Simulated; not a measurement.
Level of theory: DFT PBE, scalar-relativistic, plane waves, PAW. Settings: cutoff 420 eV, Γ-centred meshes spaced at most about 0.3 Å⁻¹ (2π included), Gaussian smearing. Spin is collinear.

These are static total energies at zero pressure.

Two forms of RuF5 were relaxed alike.

1. (parallel moments up to 1.4 μB)

```yaml
crystal:
  lattice:
    - [6.78421, 0.00000, 0.00000]
    - [0.00000, 6.78421, 0.00000]
    - [0.00000, 0.00000, 3.96062]
  atoms:
    - { symbol: Ru, position: [0.50000, 0.50000, 0.00000] }
    - { symbol: F, position: [0.50000, 0.50000, 0.50000] }
    - { symbol: F, position: [0.77297, 0.50000, 0.00000] }
    - { symbol: F, position: [0.22703, 0.50000, 0.00000] }
    - { symbol: F, position: [0.50000, 0.22703, 0.00000] }
    - { symbol: F, position: [0.50000, 0.77297, 0.00000] }
```

2. (parallel moments up to 1.4 μB)

```yaml
crystal:
  lattice:
    - [-3.62861, 3.62861, 1.98492]
    - [3.62861, -3.62861, 1.98492]
    - [3.62861, 3.62861, -1.98492]
  atoms:
    - { symbol: Ru, position: [0.00000, 0.00000, 0.00000] }
    - { symbol: F, position: [0.50000, 0.50000, 0.00000] }
    - { symbol: F, position: [0.07031, 0.75466, 0.82496] }
    - { symbol: F, position: [0.75466, 0.92969, 0.68435] }
    - { symbol: F, position: [0.92969, 0.24534, 0.17504] }
    - { symbol: F, position: [0.24534, 0.07031, 0.31565] }
```

Task: Which would you expect to be lower, and how large is the difference?

Result: Cell 2 is lower, by 6 meV/atom. Cell 1 has space group P4/mmm (No. 123), 30.4 Å³/atom and a gap of 0.16 eV on its mesh; cell 2 has space group I4/m (No. 87), 17.4 Å³/atom and a gap of 0.14 eV. In cell 1, Ru is surrounded by 4 F at 1.85 Å and 2 F at 1.98 Å; F on a site of symmetry 4/mmm is surrounded by 2 Ru at 1.98 Å; F on a site of symmetry m2m has 1 Ru at 1.85 Å. In cell 2, Ru has 4 F at 1.85 Å and 2 F at 1.98 Å; F on a site of symmetry 4/m has 2 Ru at 1.98 Å; around F on a site of symmetry m lies 1 Ru at 1.85 Å. Both come from invented guesses.

Weakly bound directions are ill-defined at this level, which has no dispersion term (P4/mmm, I4/m), and this can change margins and order among such cells. Kohn–Sham gaps at this level usually fall short of measured ones. Another magnetic order may lie lower. Cells relaxed within their symmetry can be saddle points.
